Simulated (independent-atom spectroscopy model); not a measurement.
Simulated: specular X-ray reflectivity by Parratt recursion with Névot-Croce roughness and Henke factors; no beam divergence or background; θ is the grazing angle of incidence, not 2θ. Photon energy 10000 eV (λ = 1.2398 Å).

Task: A film of Pt lies on GaN (density 6.15 g/cm³, roughness 0.73 nm). What thickness, density and surface roughness give this curve?

| θ (°) | log₁₀ R |
| --- | --- |
| 0.09 | -0.01 |
| 0.13 | -0.02 |
| 0.17 | -0.03 |
| 0.21 | -0.04 |
| 0.25 | -0.05 |
| 0.29 | -0.06 |
| 0.33 | -0.07 |
| 0.37 | -0.10 |
| 0.41 | -0.13 |
| 0.45 | -0.25 |
| 0.49 | -0.83 |
| 0.53 | -0.95 |
| 0.57 | -1.70 |
| 0.61 | -1.37 |
| 0.65 | -2.12 |
| 0.69 | -2.13 |
| 0.73 | -1.95 |
| 0.77 | -2.75 |
| 0.81 | -2.84 |
| 0.85 | -2.45 |
| 0.89 | -2.95 |
| 0.93 | -4.18 |
| 0.97 | -3.03 |
| 1.01 | -3.16 |
| 1.05 | -4.36 |
| 1.09 | -3.89 |
| 1.13 | -3.56 |
| 1.17 | -3.97 |
| 1.21 | -5.29 |
| 1.25 | -4.21 |
| 1.29 | -4.17 |
| 1.33 | -4.78 |
| 1.37 | -5.20 |
| 1.41 | -4.70 |
| 1.45 | -4.83 |
| 1.49 | -5.44 |
| 1.53 | -5.48 |
| 1.57 | -5.25 |
| 1.61 | -5.47 |
| 1.65 | -5.96 |
| 1.69 | -5.91 |
| 1.73 | -5.85 |
| 1.77 | -6.10 |
| 1.81 | -6.45 |
| 1.85 | -6.43 |
| 1.89 | -6.47 |
| 1.93 | -6.72 |
| 1.97 | -6.96 |
| 2.01 | -7.00 |
| 2.05 | -7.10 |
| 2.09 | -7.33 |
| 2.13 | -7.53 |
| 2.17 | -7.61 |
| 2.21 | -7.74 |
| 2.25 | -7.96 |
| 2.29 | -8.13 |
| 2.33 | -8.25 |
| 2.37 | -8.41 |
| 2.41 | -8.61 |
| 2.45 | -8.78 |

Result: The curve was made with thickness 22.3 nm, density 21.34 g/cm³ and roughness 1 nm. In a fit the fringe spacing fixes the thickness, the fringe contrast, and the critical angle where the film's is the higher one, the density, and the decay at high angle the roughness. Three successive clear minima on this grid, from 1.37° to 1.65°, give λ/(2Δsin θ) ≈ 25 nm without a refraction correction.
